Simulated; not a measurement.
CaF2 (fluorite)

```
CaF2
1.0
    0.00000     2.75548     2.75548
    2.75548     0.00000     2.75548
    2.75548     2.75548     0.00000
Ca F
1 2
Cartesian
  0.00000   0.00000   0.00000
  4.13321   4.13321   4.13321
  1.37774   1.37774   1.37774
```

This relaxed cell (volume V₀) is scaled evenly in all directions, its shape held. Symmetry pins the atoms to their sites.

Computed with PBE (plane waves to 420 eV, PAW, scalar-relativistic). k mesh 8×8×8 (Γ-centred), Fermi-Dirac smearing 0.05 eV. Compression counts positive. CaF2 was relaxed with its symmetry unable to fall. The relaxation of CaF2 began in Pca2_1 and ended in this group.

At one point of the scan the stress tensor (GPa) is:

```
   -5.0      0.0      0.0
    0.0     -5.0      0.0
    0.0      0.0     -5.0
```

Problem. Which point is it?
A) V/V₀ = 1.100
B) V/V₀ = 1.080
C) V/V₀ = 1.040
D) V/V₀ = 1.020

Solution. B, V/V₀ = 1.080

(A scan under strain: stresses follow from slopes of the energy per volume, elastic moduli from its curvatures.)
